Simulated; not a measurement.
Level of theory: DFT PBE, scalar-relativistic, plane waves, PAW. Cutoff 420 eV, Γ-centred meshes of about 0.25 Å⁻¹ or finer for metals and 0.3 Å⁻¹ for insulators (2π included), Gaussian smearing. No spin polarisation.

A search for LaHfO relaxed 22 candidates briefly (structure types from databases with the species swapped, cells proposed by chemical analogy and random cells on Wyckoff sites, of up to 6 atoms) and refined the best few, then tested the leader with random kicks and phonons.

The zero of energy is the elements' standard structures at the same level (O₂ as a molecule); no fitted shifts are applied.

Question: What is the best cell found for LaHfO?

Answer: Space group Cmmm (No. 65), orthorhombic, a = 7.540 Å, b = 8.556 Å, c = 3.689 Å. La is surrounded by 4 O at 2.64 Å, 8 Hf at 3.36–3.46 Å and 5 La at 3.69–4.00 Å; Hf has 2 O at 2.15 Å, 1 Hf at 3.26 Å, 8 La at 3.36–3.46 Å and 2 Hf at 3.69 Å; O has 2 Hf at 2.15 Å and 4 La at 2.64 Å. It came from a random cell (P4mm), after a further fall when its atoms were moved at random. Its energy over the elements is −1.78 eV/atom, and it has no gap on the mesh. Its phonons show no imaginary mode on the q points computed. With its atoms moved at random it came back.

```
La Hf O
1.0
     3.77000   -4.27815    0.00000
     3.77000    4.27815    0.00000
     0.00000    0.00000    3.68949
La Hf O
2 2 2
Direct
  0.76651 0.23348 0.50000
  0.23348 0.76651 0.50000
  0.28384 0.28384 0.00000
  0.71616 0.71616 0.00000
  0.50000 0.00000 0.00000
  0.00000 0.50000 0.00000
```

It is the lowest that this search found, not a proven ground state; larger cells weren't tried, and a mixture of other phases may lie lower. These runs have no spin–orbit coupling, which can matter for Hf. The runs of the search kept here took about 180 CPU minutes on Intel(R) Xeon(R) Platinum 8259CL CPU @ 2.50GHz (Skylake/Cascade Lake), a shared host. Some structure types and database cells were kept out of the candidates from the start, so a known form may be missing.
